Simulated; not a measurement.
Crystals of one structure type (wurtzite) and one family of elements, relaxed and computed with LDA (plane waves, PAW).

```csv
crystal,V (Å³/atom),K_Hill (GPa)
BN,5.76,402
GaN,11.05,?
BP,11.32,176
BAs,13.23,147
AlP,20.05,90.0
GaAs,21.97,74.2
AlAs,22.29,75.5
```

**Question.** Fit a straight line to ln K against ln V and predict the withheld value.

**Answer.** Least squares on the 6 shown rows: ln K = -1.24 × ln V + (8.178), with a scatter of 2 %. For GaN this gives 181. The run itself gave 203, outside the scatter: the line misses something about this case.

Not the usual ambient phase: BN, wurtzite; BP, wurtzite; BAs, wurtzite; AlP, wurtzite; GaAs, wurtzite; AlAs, wurtzite. All cells were relaxed under the symmetry of their starts (and spin orders); stability against distortions was not tested throughout. Spin–orbit coupling is left out wherever it is not named.

Potentials: the later of the program's two PAW sets.
